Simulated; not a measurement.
C in space group P6_222 (No. 180; C on 3c) at seven volumes, r²SCAN in a plane-wave PAW code, shape and atoms relaxed at each. One row is withheld.

```csv
V (Å³/atom),P (GPa),gap on the k-mesh (eV)
4.973,?,?
5.137,30.54,2.12
5.301,14.17,2.18
5.465,0.00,2.24
5.629,-12.25,2.30
5.793,-22.84,2.34
5.957,-31.99,2.39
```

**Question.** Fit the shown pressures and predict the withheld one.

**Answer.** P = (3/2)B₀(x^(7/2) − x^(5/2))[1 + (3/4)(B′ − 4)(x − 1)] with x = (V₀/V)^(2/3). Least squares on the six rows gives V₀ = 5.465 Å³/atom, B₀ = 438 GPa, B′ = 3.85. At V = 4.973, x = 1.0649 and P = 49.55 GPa. The run itself gave 49.48 GPa.

**Question.** Do the same for the gap.

**Answer.** A parabola in y = ln(V/V₀) gives E_g = 2.24 + (1.9)y + (-2)y² eV; at y = -0.0943 that is 2.05 eV. The run gave 2.05 eV.

The start of the workflow was typed in or built on a structure type; neither database checked (COD, Materials Project) lists it. It is not the phase usual at ambient conditions (space group No. 194, 227). Symmetry was held in the r²SCAN relaxation; its stability against distortions is not shown here.

Potentials: the earlier of the program's two PAW sets. The files were generated under PBE; for other functionals the program regenerates the frozen cores, and for LDA and PBEsol the local potential too.
